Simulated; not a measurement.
A starting guess for AlGaAs$_{2}$:

```
CELL_PARAMETERS angstrom
      4.00010     0.00000     0.00000
      0.00000     4.00010     0.00000
      0.00000     0.00000     5.65700
ATOMIC_POSITIONS crystal
  Ga 0.00000 0.00000 0.00000
  As 0.50000 0.00000 0.24966
  Al 0.50000 0.50000 0.50000
  As 0.00000 0.50000 0.75034
```

### Question
What pressure and largest force component does plane-wave PAW PBE find here?

### Answer
3.0 GPa and 0.13 eV/Å.

### Question
Cell and atoms are relaxed under the start's symmetry. What changes?

### Answer
The volume grows by 4.3 % and the energy changes by -9 meV/atom; space group P-4m2. Structure at the end of this first relaxation, on a coarse k-mesh:
```
CELL_PARAMETERS angstrom
      4.06122     0.00000     0.00000
      0.00000     4.06122     0.00000
      0.00000     0.00000     5.72135
ATOMIC_POSITIONS crystal
  Ga 0.00000 0.00000 0.00000
  As 0.50000 0.00000 0.25156
  Al 0.50000 0.50000 0.50000
  As 0.00000 0.50000 0.74844
```

The start of the workflow was typed in or built on a structure type; neither database checked (COD, Materials Project) lists it. Its standing as an ambient phase is unchecked. The PBE relaxation kept the symmetry of its start; whether a distortion lowers the energy is not shown.

Potentials: the later of the program's two PAW sets.
